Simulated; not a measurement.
A run. Input:

Input:
```yaml
crystal:
  lattice:
    - [0.0, 2.6787323684, 2.6787323684]
    - [2.6787323684, 0.0, 2.6787323684]
    - [2.6787323684, 2.6787323684, 0.0]
  atoms:
    - { symbol: Cu, position: [0.0, 0.0, 0.0] }
    - { symbol: Cl, position: [0.75, 0.75, 0.75] }
kpoints:
  mp_grid: { grid: [9, 9, 9] }
hamiltonian:
  xc: r2scan
  pseudopotentials: { kind: paw }
scf:
  occupations: { method: fixed }
phonons:
  method: dfpt
  response_accuracy: low
  eigenvectors: true
  rigid_motions: translations
  dielectric: true
  raman: true
```

Output (shortened):

```
Pseudopotential: Cu, paw, valence charge 19
Pseudopotential: Cl, paw, valence charge 7
Functional definition: r2SCAN
Crystal: 2 atoms, lattice volume = 38.443 Å³
Basis set: ecut = 500 eV, 941 PW (Γ), exchange–correlation on 150×150×150 points (125 copies of the dense FFT grid, shifted against one another)
Bands: 17, of which v1, the nominal top of the filled ones, is band 13 counted from 1 (12 counted from 0)
Symmetry: 24 space group operations
k-points: 125 of 729 (irreducible under 4 space group operations, time reversal used)
SCF iter   1: F=—  HF=-7715.883758 eV  |F-HF|=—  |Δ(HF+E_count)|=         —  Δρ=2.61e-2  dr2=1.50e-1  dr2_τ=2.19e-3  ethr=1.77e-3  ⟨swp⟩=4.8  Hψ=9614  notcnv=0  defer=223
preconditioner: auto → none
SCF iter   2: F=—  HF=-7715.914248 eV  |F-HF|=—  |Δ(HF+E_count)|=   3.05e-2  Δρ=2.67e-2  dr2=1.78e-1  dr2_τ=1.83e-3  ethr=5.77e-4  ⟨swp⟩=2.3  Hψ=4946  notcnv=0  defer=225
SCF iter   3: F=—  HF=-7715.863126 eV  |F-HF|=—  |Δ(HF+E_count)|=   5.11e-2  Δρ=2.60e-3  dr2=1.29e-3  dr2_τ=2.38e-5  ethr=5.77e-4  ⟨swp⟩=2.0  Hψ=3942  notcnv=0  defer=244
SCF iter   4: F=—  HF=-7715.863527 eV  |F-HF|=—  |Δ(HF+E_count)|=   4.00e-4  Δρ=1.44e-3  dr2=5.67e-4  dr2_τ=3.99e-5  ethr=4.97e-6  ⟨swp⟩=2.0  Hψ=3566  notcnv=0  defer=248
SCF iter   5: F=—  HF=-7715.863394 eV  |F-HF|=—  |Δ(HF+E_count)|=   1.33e-4  Δρ=5.20e-4  dr2=7.07e-5  dr2_τ=5.14e-7  ethr=2.18e-6  ⟨swp⟩=2.7  Hψ=3372  notcnv=0  defer=248
SCF iter   6: F=—  HF=-7715.863380 eV  |F-HF|=—  |Δ(HF+E_count)|=   1.37e-5  Δρ=2.55e-5  dr2=1.49e-7  dr2_τ=2.62e-8  ethr=2.72e-7  ⟨swp⟩=2.0  Hψ=2748  notcnv=0  defer=13
SCF iter   7: F=—  HF=-7715.863388 eV  |F-HF|=—  |Δ(HF+E_count)|=   7.40e-6  Δρ=3.85e-6  dr2=2.31e-9  dr2_τ=3.48e-10  ethr=5.74e-10  ⟨swp⟩=2.3  Hψ=3618  notcnv=0  defer=5
SCF iter   8: F=-7715.863388 eV  HF=-7715.863388 eV  |F-HF|=4.00e-11  |Δ(HF+E_count)|=   2.94e-9  Δρ=3.81e-7  dr2=4.30e-11  dr2_τ=8.92e-12  ethr=1.00e-12  ⟨swp⟩=5.9  Hψ=13245  notcnv=0
SCF 1 converged in 8 iterations: F = -7715.863388 eV  dr2 = 4.30e-11
NSCF: frozen V_eff on 6 k-points
DFPT response loops at Γ: preconditioner auto → none (the input reference at scf.mixing.eps_inf says where Resta's filter doesn't serve); β = 0.50 …
── the response to a field inside a basis, on 10×10×10 k-points: an SCF that follows is theirs, and a resumed run solves both again ──
Crystal: 2 atoms, lattice volume = 38.443 Å³
Bands: 14, of which v1, the nominal top of the filled ones, is band 13 counted from 1 (12 counted from 0)
k-points: 110
SCF iter   1: F=—  HF=-7715.861311 eV  |F-HF|=—  |Δ(HF+E_count)|=         —  Δρ=1.19e-4  dr2=1.01e-6  dr2_τ=1.20e-6  ethr=1.00e-1
preconditioner: auto → none
SCF iter   2: F=—  HF=-7715.861313 eV  |F-HF|=—  |Δ(HF+E_count)|=   1.79e-6  Δρ=8.55e-5  dr2=9.93e-7  dr2_τ=1.52e-7  ethr=3.90e-9
SCF iter   3: F=—  HF=-7715.861313 eV  |F-HF|=—  |Δ(HF+E_count)|=   9.55e-7  Δρ=1.05e-4  dr2=2.70e-6  dr2_τ=2.47e-8  ethr=3.82e-9  recentre
SCF iter   4: F=—  HF=-7715.861313 eV  |F-HF|=—  |Δ(HF+E_count)|=   7.14e-7  Δρ=6.48e-6  dr2=3.46e-9  dr2_τ=1.64e-9  ethr=3.82e-9
SCF iter   5: F=-7715.861313 eV  HF=-7715.861313 eV  |F-HF|=6.18e-11  |Δ(HF+E_count)|=   4.88e-8  Δρ=5.33e-7  dr2=3.28e-11  dr2_τ=1.29e-11  ethr=1.33e-11
SCF 1 converged in 5 iterations: F = -7715.861313 eV  dr2 = 3.28e-11
DFPT response loops at Γ: mixed as the last ones told, above
DFPT response loops at Γ: mixed as the last ones told, above
SCF converged after 8 iterations
Free energy (F): -7715.863388 eV
Harris-Foulkes:  -7715.863388 eV  (|F-HF|=4.00e-11)
Internal energy: -7715.863388 eV  (E = F + TS)
E sigma→0 (E₀):  -7715.863388 eV
Fermi energy:    7.587543 eV
--- Per-component energies (eV) ---
  E_band       = -539.241863
  E_kinetic    = 461.779495
  E_local      = -5834.909514  (includes V_loc(G=0)·N_el)
  E_nonlocal   = 443.513565
  E_hartree    = 2573.938822
  E_xc         = -185.055879
  E_vxc        = -254.523761  (∫ρ·V_xc dr)
  E_paw        = -2361.793111  (= ΣΔE_a)
  E_vpaw       = -518.175263  (= ΣTr[D̂ρ^β])
  E_aug_tail   = 0.000193  (compensation charges beyond the density's cutoff)
  E_vtau       = 15.196268  (kinetic-family band-sum trace: ∫τ·v_τ [+ j·A + Jᵃ·Aᵃ] dr)
  E_ewald      = -2812.899445
  E_core_change = -0.437515  (= ΣΔE_core)
  E_smearing   =  0.000000  (= −TS)
  E_closure    = 0.000000  (closes the sum)
  Σ components = -7715.863388   (vs F -7715.863388, Δ=0.00e0)
  [band-id]    e_kinetic+e_local+e_nonlocal+2·e_hartree+e_vxc+e_vpaw+e_augmentation_tail+e_vtau = -539.241372   (vs E_band -539.241863, Δ=4.91e-4)
--- Band table (eV; the first three rows and the last of 125) ---
  k-point 0: bands = ["-107.2979", "-63.1846", "-63.1846", "-63.1846", "-10.4025", "2.2784", "2.2784", "2.2784", "6.0120", "6.0120", "7.5875", "7.5875", "7.5875", "8.5578", "14.6872", "14.6872", "14.6872"]
  k-point 1: bands = ["-107.2979", "-63.1847", "-63.1846", "-63.1846", "-10.3495", "2.0332", "2.2823", "2.2823", "6.0042", "6.0042", "7.2845", "7.5253", "7.5253", "9.0978", "14.3971", "14.8604", "14.8604"]
  k-point 2: bands = ["-107.2979", "-63.1849", "-63.1847", "-63.1847", "-10.2111", "1.4749", "2.2905", "2.2905", "6.0000", "6.0000", "6.8238", "7.3636", "7.3636", "10.0427", "14.0356", "15.1635", "15.1635"]
  k-point 124: bands = ["-107.2979", "-63.1851", "-63.1849", "-63.1848", "-9.8549", "1.0082", "1.6276", "2.2432", "5.9372", "5.9580", "6.3206", "6.4889", "6.9374", "12.6132", "13.3707", "14.4198", "16.6718"]
--- Phonons (Γ-DFPT): 2 representative perturbations + reference, on 125 of 729 k-points (Σ response iterations 11) ---
  ASR residual: 2.328e-4 → 0.000e0 eV/Å²; symmetrization residual: 2.797e-4 eV/Å²
  ASR residual per site (eV/Å²): 2.33e-4 6.46e-5
  Γ frequencies (cm⁻¹): 0.00 0.00 0.00 155.82 155.82 155.82
  ε∞ (high-frequency dielectric tensor):
        4.497952     0.000000     0.000000
        0.000000     4.497952     0.000000
        0.000000     0.000000     4.497952
  ε⁰ (static dielectric tensor: ions relaxed, cell fixed):
        6.954573     0.000000     0.000000
        0.000000     6.954573     0.000000
        0.000000     0.000000     6.954573
  ε⁰ − ε∞ (ionic part):
        2.456621     0.000000     0.000000
        0.000000     2.456621     0.000000
        0.000000     0.000000     2.456621
  softest optical mode at Γ: 155.82 cm⁻¹; the repairs (sum rule, projections) moved no ω² at Γ by more than (3.72 cm⁻¹)²
  Born effective charges Z* (e; rows j = field, columns β = displacement):
    site 0:
         1.02976    0.00000    0.00000
         0.00000    1.02976    0.00000
         0.00000    0.00000    1.02976
    site 1:
        -1.02976    0.00000    0.00000
         0.00000   -1.02976    0.00000
         0.00000    0.00000   -1.02976
  Z* charge neutrality: 3.928e-5 e pre-enforcement
  solved inside a basis spanned on kpoints, on 10×10×10 k-points transformed towards the longest dipole …
  Raman tensors (in the event stream and the table raman_tensors.tsv) …
  optical modes at Γ without the LO–TO term, one row a degenerate level:
      ω (cm⁻¹)  modes    IR ((D/Å)²/amu)  static Raman (Å⁴/amu)  depolarisation
        155.82      3             3.2253                50.2376           0.750
  optical modes at Γ + LO–TO along q̂ = [1.0000, 0.0000, 0.0000]:
      ω (cm⁻¹)  modes    IR ((D/Å)²/amu)  static Raman (Å⁴/amu)  depolarisation
        155.82      2             2.1502                33.4917           0.750
        193.76      1             1.0751                83.8649           0.750
  optical modes at Γ + LO–TO along q̂ = [0.0000, 1.0000, 0.0000]:
      ω (cm⁻¹)  modes    IR ((D/Å)²/amu)  static Raman (Å⁴/amu)  depolarisation
        155.82      2             2.1502                33.4917           0.750
        193.76      1             1.0751                83.8649           0.750
  optical modes at Γ + LO–TO along q̂ = [0.0000, 0.0000, 1.0000]:
      ω (cm⁻¹)  modes    IR ((D/Å)²/amu)  static Raman (Å⁴/amu)  depolarisation
        155.82      2             2.1502                33.4917           0.750
        193.76      1             1.0751                83.8649           0.750
```

Cost: about 11 core-minutes (a rough figure) on shared cores.

Space group F-43m (zinc blende). The cell was relaxed with r²SCAN under the symmetry of its start; phonons on a q-mesh show no instability. No spin polarisation was allowed.

Potentials: the later of the program's two PAW sets.

The program is a plane-wave DFT code.
